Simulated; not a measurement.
Crystals of one structure type (CsCl type) and one family of elements, relaxed and computed with r²SCAN in a plane-wave PAW code; HSE06 gaps on those cells.

```json
[
 {"crystal": "CsI", "gap (eV)": "4.51", "HSE06 gap (eV)": "4.79"},
 {"crystal": "CsBr", "gap (eV)": "5.19", "HSE06 gap (eV)": "?"},
 {"crystal": "RbCl", "gap (eV)": "5.76", "HSE06 gap (eV)": "6.32"},
 {"crystal": "CsCl", "gap (eV)": "5.91", "HSE06 gap (eV)": "6.53"}
]
```

Task: Fit a straight line to E_g(HSE06) against E_g and predict the withheld value.

Result: Least squares on the 3 shown rows: E_g(HSE06) = 1.236 × E_g + (-0.786), with a scatter of 0.01. For CsBr this gives 5.63. The run itself gave 5.60, close to the line. With two parameters fitted to three rows, the scatter is too poorly known to read a cause into the small difference.

Not the usual ambient phase: RbCl, CsCl type. All cells were relaxed under the symmetry of their starts (and spin orders); stability against distortions was not tested throughout. Spin–orbit coupling is left out wherever it is not named.

Potentials: the later of the program's two PAW sets.
